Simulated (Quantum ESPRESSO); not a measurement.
```
Cs2KYF6
1.0
    0.00000     4.85874     4.71442
    4.85874     0.00000     4.71442
    4.85874     4.85874     0.00000
K Cs Y F
1 2 1 6
Cartesian
  4.85874   4.85874   4.71442
  7.28811   7.28811   7.07163
  2.42937   2.42937   2.35721
  0.00000   0.00000   0.00000
  2.19261   4.85874   4.71442
  7.52488   4.85874   4.71442
  4.85874   2.19261   4.71442
  4.85874   7.52488   4.71442
  4.85874   4.85874   2.16897
  4.85874   4.85874   7.25988
```
The cell was made here from a computed Materials Project entry: strained by -2 % along the cube axis and by +1 % across it, atoms relaxed (PBE without dispersion, pw.x of a modified build of Quantum ESPRESSO, symmetry kept). The parent is Cs2KYF6 in Fm-3m; whether this form has been observed was not checked. Stability against distortions was not tested. The run has no spin polarisation.

A lattice sum over point charges, one formal value an element (Cs +1, K +1, Y +3, F -1), with no Sternheimer factor, costs far less than a self-consistent run. Taken along the main axis of each site's self-consistent tensor, it gives:

```
site                   V along that axis, point charges (a.u.)
---------------------  ---------------------------------------
K (atom 1)                                              -0.004
Y (atom 4)                                              -0.002
F1 (atoms 5, 6, 7, 8)                                    0.071
F2 (atoms 9, 10)                                         0.077
```

Task: How do the values of the PAW reconstruction of the field gradient on a scalar-relativistic PBE ground state (Quantum ESPRESSO, JTH datasets) compare?

Result: 
| site | Vzz, PAW (a.u.) | PAW over point charges |
|---|---|---|
| K | -0.137 | 31 |
| Y | -0.164 | – |
| F1 | 0.066 | 0.9 |
| F2 | 0.022 | 0.3 |
  Cores are frozen. Against all-electron runs on small test molecules, this scheme's |Vzz| missed by +10 % on K, −6 to +4 % (−29 % in KF) on F. Y had no test against all-electron runs.
